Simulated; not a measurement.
CsICl2 (space group R-3m)

```
CsICl2
1.0
    6.01180     3.47092     8.01199
    0.00000     3.47092     8.01199
    3.00590    -1.73546     8.01199
Cs I Cl
2 2 4
Cartesian
  0.00000   0.00000   0.00000
  6.01180   0.00000  12.01799
  6.01180   3.47092  14.02098
  3.00590   1.73546  10.01499
  6.01180   3.47092  16.54628
  3.00590   1.73546  12.54028
  6.01180   3.47092  11.49569
  3.00590   1.73546   7.48969
```

A phonon eigenvector at T = (0.5, 0.5, 0.5) is frozen into this cell: atom i moves by Q times the vector below, so Q is the largest atomic displacement, in Å. The cell is held. (q is in reciprocal vectors of the primitive cell; the cell shown is doubled to hold the pattern.)

```json
[
 {"atom": "I3", "x": "0.000", "y": "0.000", "z": "1.000"},
 {"atom": "I4", "x": "0.000", "y": "0.000", "z": "-1.000"},
 {"atom": "Cl5", "x": "0.000", "y": "0.000", "z": "0.967"},
 {"atom": "Cl6", "x": "0.000", "y": "0.000", "z": "-0.967"},
 {"atom": "Cl7", "x": "0.000", "y": "0.000", "z": "0.967"},
 {"atom": "Cl8", "x": "0.000", "y": "0.000", "z": "-0.967"}
]
```

Atoms not listed stay in place.

All values below come from LDA (plane waves to 420 eV, PAW, scalar-relativistic). k mesh 7×7×7 (Γ-centred), Fermi-Dirac smearing 0.05 eV. The energy includes the smearing's −TS. CsICl2 was relaxed with its symmetry unable to fall. Spin-orbit coupling is left out, though I is heavy. ΔE is measured from the undisplaced structure.

The scan covers Q from -0.100 to 0.100 Å in 13 points.

### Question
What is the energy change at Q = 0.100 Å?

### Answer
33.5 meV/cell.

### Question
What harmonic wavenumber does the curvature at Q = 0 give?

### Answer
69 cm⁻¹.

(A displaced cell: forces are minus the slopes of the energy, force constants its curvatures, and phonons follow from these.)
